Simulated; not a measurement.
## Convergence of Sn₃Bi with the plane-wave cutoff

Method: DFT PBEsol, scalar-relativistic, plane waves, PAW.

```yaml
crystal:
  lattice:
    - [-0.00495, 3.80764, 3.86097]
    - [3.80811, 0.02067, 3.83534]
    - [3.87974, 3.85366, -0.05096]
  atoms:
    - { symbol: Sn, position: [0.00688, 0.98541, 0.01134] }
    - { symbol: Sn, position: [0.26493, 0.24611, 0.23991] }
    - { symbol: Sn, position: [0.76136, 0.74902, 0.73244] }
    - { symbol: Bi, position: [0.49968, 0.49302, 0.52934] }
```

```json
{
 "Γ-centred k-mesh": "6×6×6",
 "occupation rule": "Gaussian smearing, 0.1 eV",
 "spin treatment": "unpolarised",
 "valence charge of the PAW sets": "Sn 14, Bi 15"
}
```

The atoms are held and the plane-wave cutoff is swept. Energies are extrapolated to zero smearing and count from the reference run, 600 eV. The cell was strained and its atoms displaced at random, so that forces don't vanish. Spin–orbit coupling is left out. Pressure is positive in compression and holds a correction for the finite cutoff (Pulay stress).

Times are rough; the reference took 2.4 min on 1 thread of Intel(R) Xeon(R) Processor @ 2.50GHz (Skylake/Cascade Lake) (shared host), peak memory 0.8 GiB.

Question: One run gave ΔE = 48.7 meV/atom and P = -2.11 GPa. Which plane-wave cutoff did it use, of 200, 250, 300, 350, 420?

Answer: 300 eV. All runs:

| cutoff (eV) | ΔE (meV/atom) | P (GPa) | largest change of a force component (eV/Å) | plane waves at Γ | wall time (s) |
| --- | --- | --- | --- | --- | --- |
| 200 | 5985 | -1.50 | 0.113 | 729 | 30 |
| 250 | 640 | -1.99 | 0.033 | 991 | 41 |
| 300 | 48.7 | -2.11 | 0.003 | 1365 | 57 |
| 350 | 3.52 | -2.10 | 0.000 | 1707 | 73 |
| 420 | 1.02 | -2.12 | 0.000 | 2203 | 77 |
| 600 | 0.00 | -2.13 | 0.000 | 3777 | 140 |